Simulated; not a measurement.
# TiTe2 and its competing phases

These are results of DFT PBE, scalar-relativistic, plane waves, PAW, not measurements. All cells share a 420 eV cutoff and Γ-centred k meshes spaced at most about 0.3 Å⁻¹ (about 0.25 or finer for metals, 2π included). Spin is collinear in cells that carry moments; the others ran without spin or lost their moments.

Formation energies are uncorrected and refer to the elements' standard structures at the same level.

Temperature and zero-point effects are left out. Weakly bound directions are ill-defined at this level, which has no dispersion term (P-3m1), and this can change margins and order among such cells. Spin–orbit coupling, which can matter for Te, is left out. The reference form of Te is held partly by dispersion forces, which this level lacks. The magnetic state reached may not be the lowest.

The competitors are the elements and 6 reference phases of this chemical system (from databases or known types: Ti2Te3, Ti3Te4, Ti5Te4, Ti5Te8, TiTe, TiTe2), relaxed at the same level; other known phases may be missing.

The candidate was reached from: random cell.

```xyz
6
Lattice="4.9719 0.0000 0.0000 -2.4859 4.3058 0.0000 0.0000 0.0000 9.3644" Properties=species:S:1:pos:R:3 pbc="T T T"
Ti    0.0000    0.0000    3.4787
Ti    0.0000    0.0000    5.8857
Te    2.4859    1.4353    0.0000
Te    2.4859    1.4353    3.0265
Te    2.4859    1.4353    6.3378
Te    0.0000    0.0000    0.0000
```

Problem. Where does it stand against these competitors?

Solution. Not the lowest form: another structure of the same formula lies lower. Its formation energy is 0.254 eV/atom. The lowest competing phase at this composition is this:

```
phase      space group  source  share of atoms  ΔE_f (eV/atom)
TiTe2  P-3m1 (No. 164)     COD          1.0000          -0.702
```

The candidate lies 0.96 eV/atom above this phase. The candidate matches no cell in the subsets of the Crystallography Open Database and the Materials Project at hand. The margin is far too high for a likely synthesis. It holds Te–Te nets (shortest 2.87 Å). It carries parallel moments up to 0.8 μB.
